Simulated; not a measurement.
Relaxed structures of TaRu for which phonons were computed (DFPT at Γ and, for small cells, zone-boundary points). Method: PBEsol (plane waves to 420 eV, PAW, scalar-relativistic).

| structure | E − E(P2/m, mP8) (eV/atom) | V (Å³/atom) |
|---|---|---|
| Cmmm, oS8, AFLOW prototype AB_oC8_65_j_g (as in VIr) | 0.01 | 15.49 |
| P-6m2, hP2, AFLOW prototype AB_hP2_187_d_a (B_h, as in WC) | 0.54 | 17.79 |
| P6₃/mmc, hP4, NiAs type (by its sites only: at a = 2.86 Å and c = 8.75 Å it is a stacking of close-packed layers, each of one element) | 0.32 | 15.47 |
| P4/mmm, tP2 | 0.03 | 15.49 |

### Question
Which of them are dynamically unstable at the sampled points?

### Answer
- Cmmm, oS8, AFLOW prototype AB_oC8_65_j_g (as in VIr): weakly unstable, lowest mode about 45i cm⁻¹; following a soft mode of this size led to the lower P2/m, mP8
- P-6m2, hP2, AFLOW prototype AB_hP2_187_d_a (B_h, as in WC): weakly unstable, lowest mode about 50i cm⁻¹
- P6₃/mmc, hP4, NiAs type: nothing beyond 15i cm⁻¹, though the softest mode is slightly imaginary
- P4/mmm, tP2: unstable, lowest mode about 85i cm⁻¹

The lowest structure calculated, P2/m, mP8, is not among these; it lies 0.01 eV/atom below the lowest of them. Probably no minimum, since a slightly shaken restart fell lower: P-6m2, hP2, AFLOW prototype AB_hP2_187_d_a (B_h, as in WC) (by 0.50 eV/atom, to P4/mmm); P6₃/mmc, hP4, NiAs type (by 0.29 eV/atom, to P4/mmm). Each run could gain symmetry but not lose that of its start, so entries can be saddle points. From databases, or of a type measured for this composition: P4/mmm, tP2; the others are generated cells (placed on structure types, drawn at random, substituted or restacked) that were not matched to a known phase here. The real structure of this composition may not be among these. Energies are at zero temperature and pressure, without zero-point motion. No spin polarisation in the result.
